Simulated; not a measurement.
TaP:
```cif
data_P2Ta2
_chemical_formula_sum 'Ta2 P2'
_space_group_name_H-M_alt 'P 1'
_space_group_IT_number 1
_cell_length_a 6.17381
_cell_length_b 6.17381
_cell_length_c 6.17381
_cell_angle_alpha 148.645
_cell_angle_beta 148.645
_cell_angle_gamma 44.934
loop_
_space_group_symop_operation_xyz
  'x, y, z'
loop_
_atom_site_label
_atom_site_type_symbol
_atom_site_fract_x
_atom_site_fract_y
_atom_site_fract_z
_atom_site_occupancy
Ta1 Ta 0.99950 0.49950 0.50000 1
Ta2 Ta 0.24950 0.24950 0.00000 1
P1 P 0.41650 0.91650 0.50000 1
P2 P 0.66650 0.66650 0.00000 1
```

Relaxed with PBE.

Q: Which orbitals make up the states near the Fermi level in PBE in a plane-wave PAW code?

A: Within 0.5 eV of the Fermi level: Ta 5d 83 %, P 3p 11 %. Projections are on Löwdin-orthogonalised atomic valence shells; empty p or d shells of many metals are not among them.

Q: Tabulate the density of states.

A: States/eV per cell of 4 atoms, in 0.25 eV bins, energy from the Fermi level.

```tsv
E (eV)	total	Ta 5d	P 3p	Ta 6s
-7.85	0.00	0.00	0.00	0.00
-7.60	0.00	0.00	0.00	0.00
-7.35	0.10	0.02	0.06	0.02
-7.10	0.62	0.11	0.34	0.11
-6.85	0.90	0.19	0.51	0.13
-6.60	1.33	0.34	0.74	0.16
-6.35	1.43	0.40	0.79	0.16
-6.10	2.49	0.72	1.40	0.24
-5.85	3.13	1.06	1.72	0.21
-5.60	2.30	0.81	1.24	0.13
-5.35	1.05	0.36	0.54	0.07
-5.10	1.32	0.41	0.76	0.06
-4.85	1.93	0.60	1.13	0.07
-4.60	2.39	0.79	1.38	0.09
-4.35	2.48	0.83	1.44	0.08
-4.10	2.64	0.96	1.48	0.07
-3.85	2.65	1.05	1.42	0.05
-3.60	2.73	1.12	1.46	0.05
-3.35	3.66	1.46	2.02	0.07
-3.10	3.77	1.54	2.05	0.06
-2.85	3.70	1.58	1.96	0.05
-2.60	3.44	1.66	1.65	0.04
-2.35	2.17	1.12	0.96	0.03
-2.10	1.35	0.78	0.51	0.02
-1.85	1.15	0.78	0.30	0.02
-1.60	2.39	1.80	0.41	0.06
-1.35	3.59	2.73	0.44	0.22
-1.10	2.49	1.88	0.34	0.11
-0.85	3.82	2.96	0.45	0.12
-0.60	1.99	1.57	0.29	0.02
-0.35	0.77	0.61	0.12	0.00
-0.10	0.21	0.18	0.02	0.00
0.15	0.47	0.41	0.04	0.00
0.40	1.70	1.45	0.16	0.01
0.65	1.44	1.17	0.18	0.01
0.90	1.52	1.24	0.18	0.01
1.15	1.68	1.39	0.18	0.02
1.40	2.19	1.80	0.22	0.03
1.65	2.46	1.98	0.25	0.04
1.90	2.12	1.65	0.24	0.04
2.15	2.41	1.79	0.32	0.05
2.40	2.76	1.92	0.41	0.10
2.65	3.01	1.98	0.41	0.19
2.90	3.59	2.35	0.49	0.24
3.15	3.65	2.43	0.51	0.21
3.40	3.72	2.45	0.51	0.20
3.65	3.91	2.46	0.53	0.26
3.90	3.78	2.13	0.57	0.43
4.15	4.63	2.53	0.89	0.38
```

Space group I4_1md. The workflow started from a Materials Project entry (that database holds measured and hypothetical structures alike); the Crystallography Open Database copy checked does not list it. COD files the formula under space group No. 141, so this cell is another polymorph or a model. Its standing as an ambient phase is unchecked. The cell was relaxed with PBE under the symmetry of its start; whether a distortion lowers the energy is not shown. No spin polarisation was allowed. A small band overlap can be real or an error of a semilocal functional. Scalar-relativistic: spin–orbit coupling is off unless named, which matters more the heavier the elements.

Potentials: the later of the program's two PAW sets.
